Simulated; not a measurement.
W2N:
```yaml
crystal:
  lattice:
    - [2.79766, 0.00000, 0.00000]
    - [-1.39883, 2.42285, 0.00000]
    - [0.00000, 0.00000, 5.31939]
  atoms:
    - { symbol: N, position: [0.00000, 0.00000, 0.00000] }
    - { symbol: W, position: [0.33333, 0.66667, 0.26893] }
    - { symbol: W, position: [0.66667, 0.33333, 0.73107] }
```

Relaxed with PBEsol. Special points in fractions of this cell's reciprocal vectors: Γ (0.000, 0.000, 0.000); M (0.500, 0.000, 0.000); K (0.333, 0.333, 0.000); A (0.000, 0.000, 0.500); L (0.500, 0.000, 0.500); H (0.333, 0.333, 0.500).

**Question.** List the band energies nearest the Fermi level at these points for the unnamed program at the PBEsol level (PAW).

**Answer.** In eV from the Fermi level; about four levels below and three above (degenerate sets whole), none deeper than 8.9 eV; points with the same levels are listed once.

| k | below | above |
|---|---|---|
| Γ | -1.34 -1.34 -0.02 -0.02 | 0.78 0.78 5.00 5.00 |
| M | -5.76 -3.44 -2.08 -1.27 | 2.38 2.42 3.44 |
| K | -3.31 -3.31 -0.07 -0.07 | 0.40 2.20 3.25 3.25 |
| A | -3.64 -1.65 -1.65 -0.67 | 0.83 0.83 1.89 1.89 |
| L | -3.32 -2.66 -1.96 -0.08 | 2.77 4.14 4.43 |
| H | -3.79 -2.77 -2.77 -0.51 | 1.07 1.07 2.46 2.46 |

Space group P-3m1 (anti-CdI2 type). A made-up cell: these elements were put on the sites of a structure type; neither database checked (COD, Materials Project) lists it. Its standing as an ambient phase is unchecked. The cell was relaxed with PBEsol under the symmetry of its start; of distortions, only those at the zone centre were tested. The run is not spin-polarised. With an odd number of electrons in the cell and no spin polarisation, the count alone makes it a metal. Scalar-relativistic: spin–orbit coupling is off unless named, which matters more the heavier the elements.

Potentials: the earlier of the program's two PAW sets. The files were generated under PBE; for other functionals the program regenerates the frozen cores, and for LDA and PBEsol the local potential too.
